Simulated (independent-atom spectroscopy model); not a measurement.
# X-ray reflectivity of B₄C / CaF₂ / GaN / Rh / GaAs

Model calculation of the specular X-ray reflectivity by Parratt recursion with Névot-Croce roughness and Henke factors; no beam divergence or background; θ is the grazing angle of incidence, not 2θ. Photon energy 10000 eV; layers from the top.

```tsv
layer	density (g/cm³)	thickness (nm)	roughness of its top (nm)
B₄C	2.43	20.5	0.57
CaF₂	2.76	12.9	0.65
GaN	5.4	3.02	0.48
Rh	11.27	2.13	0.26
GaAs	5.32	substrate	0.4
```

(θ (°), log₁₀ R): (0.070, 0.00), (0.090, 0.00), (0.110, 0.00), (0.130, 0.00), (0.150, 0.00), (0.170, 0.00), (0.190, -0.04), (0.210, -0.17), (0.230, -0.10), (0.250, -0.44), (0.270, -0.54), (0.290, -0.51), (0.310, -0.76), (0.330, -1.02), (0.350, -0.90), (0.370, -0.92), (0.390, -1.18), (0.410, -1.50), (0.430, -1.39), (0.450, -1.32), (0.470, -1.49), (0.490, -1.78), (0.510, -1.75), (0.530, -1.63), (0.550, -1.73), (0.570, -2.04), (0.590, -2.22), (0.610, -2.06), (0.630, -2.04), (0.650, -2.24), (0.670, -2.48), (0.690, -2.35), (0.710, -2.22), (0.730, -2.32), (0.750, -2.58), (0.770, -2.66), (0.790, -2.50), (0.810, -2.47), (0.830, -2.64), (0.850, -2.81)

The reflectivity stays below one half from 0.25° on. Away from its ends the grid shows 8 minima deeper than 0.02 in log₁₀ R, and log₁₀ R is -2.8 at 0.85°.
